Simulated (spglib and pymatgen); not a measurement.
```cif
data_S54Zn54
_chemical_formula_sum 'Zn54 S54'
_space_group_name_H-M_alt 'R3m :H'
_space_group_IT_number 160
_space_group_name_Hall 'R 3 -2"'
_cell_length_a 3.87555
_cell_length_b 3.87555
_cell_length_c 169.51358
_cell_angle_alpha 90.000
_cell_angle_beta 90.000
_cell_angle_gamma 120.000
loop_
_atom_site_label
_atom_site_type_symbol
_atom_site_symmetry_multiplicity
_atom_site_Wyckoff_symbol
_atom_site_fract_x
_atom_site_fract_y
_atom_site_fract_z
_atom_site_occupancy
Zn1 Zn 3 a 0.00000 0.00000 0.00000 1
Zn2 Zn 3 a 0.00000 0.00000 0.05560 1
Zn3 Zn 3 a 0.00000 0.00000 0.12960 1
Zn4 Zn 3 a 0.00000 0.00000 0.18520 1
Zn5 Zn 3 a 0.00000 0.00000 0.24070 1
Zn6 Zn 3 a 0.00000 0.00000 0.31480 1
Zn7 Zn 3 a 0.00000 0.00000 0.37033 1
Zn8 Zn 3 a 0.00000 0.00000 0.42593 1
Zn9 Zn 3 a 0.00000 0.00000 0.48153 1
Zn10 Zn 3 a 0.00000 0.00000 0.55553 1
Zn11 Zn 3 a 0.00000 0.00000 0.61113 1
Zn12 Zn 3 a 0.00000 0.00000 0.68517 1
Zn13 Zn 3 a 0.00000 0.00000 0.74077 1
Zn14 Zn 3 a 0.00000 0.00000 0.77777 1
Zn15 Zn 3 a 0.00000 0.00000 0.83337 1
Zn16 Zn 3 a 0.00000 0.00000 0.87037 1
Zn17 Zn 3 a 0.00000 0.00000 0.92597 1
Zn18 Zn 3 a 0.00000 0.00000 0.96297 1
S1 S 3 a 0.00000 0.00000 0.01390 1
S2 S 3 a 0.00000 0.00000 0.06940 1
S3 S 3 a 0.00000 0.00000 0.14350 1
S4 S 3 a 0.00000 0.00000 0.19910 1
S5 S 3 a 0.00000 0.00000 0.25460 1
S6 S 3 a 0.00000 0.00000 0.32870 1
S7 S 3 a 0.00000 0.00000 0.38423 1
S8 S 3 a 0.00000 0.00000 0.43983 1
S9 S 3 a 0.00000 0.00000 0.49533 1
S10 S 3 a 0.00000 0.00000 0.56943 1
S11 S 3 a 0.00000 0.00000 0.62503 1
S12 S 3 a 0.00000 0.00000 0.69907 1
S13 S 3 a 0.00000 0.00000 0.75457 1
S14 S 3 a 0.00000 0.00000 0.79167 1
S15 S 3 a 0.00000 0.00000 0.84717 1
S16 S 3 a 0.00000 0.00000 0.88427 1
S17 S 3 a 0.00000 0.00000 0.93977 1
S18 S 3 a 0.00000 0.00000 0.97687 1
```

Problem. Compute the powder pattern for Cu Kα radiation (λ = 1.54184 Å).

Solution. Simulated powder pattern, Cu Kα, λ = 1.54184 Å (kinematic, ideal powder, no thermal factors, no anomalous dispersion; the 30 strongest lines at most, above 1 %, up to 2θ = 90°):

```tsv
2θ (°)	d (Å)	I/Imax (%)	hkl
27.19	3.279	8.6	(0 1 -1 11)
27.44	3.250	7.3	(1 0 -1 13)
27.58	3.234	13	(0 1 -1 14)
27.88	3.200	81	(1 0 -1 16)
28.05	3.181	29	(0 1 -1 17)
28.43	3.139	79	(0 0 0 54)
28.61	3.121	11	(0 1 -1 20)
29.02	3.077	44	(1 0 -1 22)
29.24	3.055	19	(0 1 -1 23)
31.27	2.860	7.2	(1 0 -1 31)
31.56	2.835	13	(0 1 -1 32)
33.41	2.682	11	(0 1 -1 38)
46.23	1.964	29	(1 0 -1 70)
46.69	1.946	11	(0 1 -1 71)
46.89	1.938	100	(1 1 -2 0)
49.04	1.858	22	(1 0 -1 76)
49.52	1.841	10	(0 1 -1 77)
53.44	1.714	6.4	(1 0 -1 85)
53.95	1.700	12	(0 1 -1 86)
55.43	1.657	11	(0 2 -2 16)
55.75	1.649	67	(1 1 -2 54)
56.09	1.640	6.4	(0 2 -2 22)
57.02	1.615	7.6	(0 1 -1 92)
67.96	1.379	8.6	(0 2 -2 70)
70.18	1.341	7.1	(0 2 -2 76)
75.48	1.260	8.2	(2 1 -3 16)
78.41	1.220	5.7	(1 1 -2 108)
86.64	1.124	8.8	(2 1 -3 70)
87.11	1.119	16	(3 0 -3 0)
88.71	1.103	7.6	(2 1 -3 76)
```

The structure is the DFT-relaxed one (GGA, GGA+U or r2SCAN) of Materials Project entry mp-1202959. By spglib and pymatgen, symprec 0.01 Å.
